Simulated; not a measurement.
SnO structure problem

Space group F-43m (No. 216); a = b = c = 5.377 Å, α = β = γ = 90.00°

```json
[
 {"atom": "O", "site": "4c", "symmetry": "-43m", "x": "0.2500", "y": "0.2500", "z": "0.2500"},
 {"atom": "Sn", "site": "4a", "symmetry": "-43m", "x": "0.0000", "y": "0.0000", "z": "0.0000"}
]
```

Q: With the formal charges Sn +2, O -2, give the electrostatic site potentials and the Ewald energy per formula unit.

A: Ewald energy -40.53 eV per SnO (-3910 kJ/mol). Potentials: O (4c) 20.26 V, Sn (4a) -20.26 V (zero of potential: the cell average). This is the point-charge term alone, without repulsion, polarisation or covalency.

Relaxed structure: PBEsol, not spin-polarised, no dispersion term. This is a model phase: the elements were set into a structure type, and it need not exist. By spglib and pymatgen, symprec 0.01 Å.
